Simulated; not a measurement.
BAs (zinc blende, F-43m) under volume change, the unnamed program at the PBEsol level (PAW), scaled uniformly.

```tsv
V (Å³/atom)	E − E(relaxed) (meV/atom)	P (GPa)	gap on the k-mesh (eV)
12.328	56.3	16.02	0.98
12.735	23.7	9.84	1.02
13.141	5.6	4.54	1.05
13.547	0.0	-0.01	1.08
13.954	?	?	?
14.360	?	?	?
14.767	41.5	-10.13	1.16
```

Question: Some entries are withheld; supply them.

Answer: 
- 14.360, E − E(relaxed) (meV/atom): 19.4
- 14.360, P (GPa): -7.26
- 14.360, gap on the k-mesh (eV): 1.14
- 13.954, E − E(relaxed) (meV/atom): 5.1
- 13.954, P (GPa): -3.91
- 13.954, gap on the k-mesh (eV): 1.11

Question: What does a third-order Birch–Murnaghan fit give for V₀, B₀ and B′?

Answer: V₀ = 13.55 Å³/atom, B₀ = 140 GPa, B′ = 4.1.

Question: How does the gap respond to pressure near equilibrium?

Answer: dE_g/d ln V ≈ 1.0 eV, so dE_g/dP = −(dE_g/d ln V)/B₀ ≈ -7.0 meV/GPa (for the gap sampled on this mesh).

The cell was relaxed with PBEsol under the symmetry of its start. Spin–orbit coupling is left out wherever it is not named.

Potentials: the earlier of the program's two PAW sets. The files were generated under PBE; for other functionals the program regenerates the frozen cores, and for LDA and PBEsol the local potential too.
